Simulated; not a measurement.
## Property card for Ta3Sn

Ta₃Sn:
```
CELL_PARAMETERS angstrom
      0.00000     3.31695     3.31695
      3.31695     0.00000     3.31695
      3.31695     3.31695     0.00000
ATOMIC_POSITIONS crystal
  Sn 0.00000 0.00000 0.00000
  Ta 0.50000 0.50000 0.50000
  Ta 0.25000 0.25000 0.25000
  Ta 0.75000 0.75000 0.75000
```

Space group Fm-3m (No. 225); conventional cell a = 6.634 Å, b = 6.634 Å, c = 6.634 Å, α = 90.00°, β = 90.00°, γ = 90.00°.

Method: PBEsol in a plane-wave PAW code. Structure relaxed to zero pressure with the same functional. Other levels are named where they apply.

Cell and energy:

Volume per atom: 18.25 Å³
Density: 15.05 g/cm³
Formation energy from the elements (no fitted shifts): 0.14 eV/atom

Electronic structure:

* **Electronic character**: metallic (no gap)
* **Density of states at the Fermi level**: 1.0 states/eV per atom (mean over ±0.08 eV)
* **Gap with spin–orbit coupling**: none (metallic)

Mechanics:

- Bulk modulus (Birch–Murnaghan fit): 189 GPa
- Pressure derivative B′: 4.2
- Elastic constants (relaxed ions, GPa): C11 = 148, C12 = 210, C44 = 72.2
- Mechanical stability: unstable (C has a negative eigenvalue)

Phonons:

Highest zone-centre frequency: 190 cm⁻¹
Zone-centre stability: no imaginary mode at Γ

A made-up cell: these elements were put on the sites of a structure type; neither database checked (COD, Materials Project) lists it. COD files the formula under space group No. 223, so this cell is another polymorph or a model. Its standing as an ambient phase is unchecked. Symmetry was held in the PBEsol relaxation. No spin polarisation was allowed. As this level gives no gap, shear constants depend on the k-mesh and smearing (Fermi–Dirac, 0.1 eV here). As this level gives no gap, phonon frequencies hold no LO–TO term and depend on the k-mesh and smearing (Fermi–Dirac, 0.1 eV here). The references are the lowest solids computed at this level, not always the standard phases. Scalar-relativistic: spin–orbit coupling is off unless named, which matters more the heavier the elements.

Potentials: the earlier of the program's two PAW sets. The files were generated under PBE; for other functionals the program regenerates the frozen cores, and for LDA and PBEsol the local potential too.
